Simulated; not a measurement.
A starting guess for PtRhN$_{2}$:

```yaml
crystal:
  lattice:
    - [1.41630, 0.81770, 5.95630]
    - [-1.41630, 0.81770, 5.95630]
    - [0.00000, -1.63540, 5.95630]
  atoms:
    - { symbol: Rh, position: [0.50000, 0.50000, 0.50000] }
    - { symbol: Pt, position: [0.00000, 0.00000, 0.00000] }
    - { symbol: N, position: [0.88776, 0.88776, 0.88776] }
    - { symbol: N, position: [0.11224, 0.11224, 0.11224] }
```

Spin-polarised; directions of the starting spins, atom by atom: ↑ 0 0 0.

**Question.** What pressure and largest force component does the unnamed program at the PBE level (PAW) find here?

**Answer.** 48.8 GPa and 4.53 eV/Å.

**Question.** Cell and atoms are relaxed under the start's symmetry. What changes?

**Answer.** The volume grows by 12.7 % and the energy changes by -314 meV/atom; space group R-3m. Structure at the end of this first relaxation, on a coarse k-mesh:
```yaml
crystal:
  lattice:
    - [1.47201, 0.84987, 6.21356]
    - [-1.47201, 0.84987, 6.21356]
    - [0.00000, -1.69973, 6.21356]
  atoms:
    - { symbol: Rh, position: [0.50000, 0.50000, 0.50000] }
    - { symbol: Pt, position: [0.00000, 0.00000, 0.00000] }
    - { symbol: N, position: [0.89547, 0.89547, 0.89547] }
    - { symbol: N, position: [0.10453, 0.10453, 0.10453] }
```

The start of the workflow was typed in or built on a structure type; neither database checked (COD, Materials Project) lists it. Its standing as an ambient phase is unchecked. The cell was relaxed with PBE under the symmetry of its start; whether a distortion lowers the energy is not shown. The workflow began spin-polarised and lost its moments. Its formation energy is positive at this level, so the cell may be metastable or incomplete. Spin–orbit coupling is left out wherever it is not named.

Potentials: the later of the program's two PAW sets.
